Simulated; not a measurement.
A starting guess for TeW:

```yaml
crystal:
  lattice:
    - [3.41690, 0.00000, 0.00000]
    - [0.00000, 3.41690, 0.00000]
    - [0.00000, 0.00000, 3.41690]
  atoms:
    - { symbol: W, position: [0.00000, 0.00000, 0.00000] }
    - { symbol: Te, position: [0.50000, 0.50000, 0.50000] }
```

### Question
What pressure does PBEsol (plane waves, PAW) find here?

### Answer
-15.9 GPa.

### Question
Cell and atoms are relaxed under the start's symmetry. What changes?

### Answer
The volume shrinks by 9.9 % and the energy changes by -108 meV/atom; space group Pm-3m. Structure at the end of this first relaxation, on a coarse k-mesh:
```yaml
crystal:
  lattice:
    - [3.30030, 0.00000, 0.00000]
    - [0.00000, 3.30030, 0.00000]
    - [0.00000, 0.00000, 3.30030]
  atoms:
    - { symbol: W, position: [0.00000, 0.00000, 0.00000] }
    - { symbol: Te, position: [0.50000, 0.50000, 0.50000] }
```

The cell is a constructed one: a structure type filled with these elements; neither database checked (COD, Materials Project) lists it. Its standing as an ambient phase is unchecked. The cell was relaxed with PBEsol under the symmetry of its start; whether a distortion lowers the energy is not shown. No spin polarisation was allowed. Scalar-relativistic: spin–orbit coupling is off unless named, which matters more the heavier the elements.

Potentials: the earlier of the program's two PAW sets. The files were generated under PBE; for other functionals the program regenerates the frozen cores, and for LDA and PBEsol the local potential too.
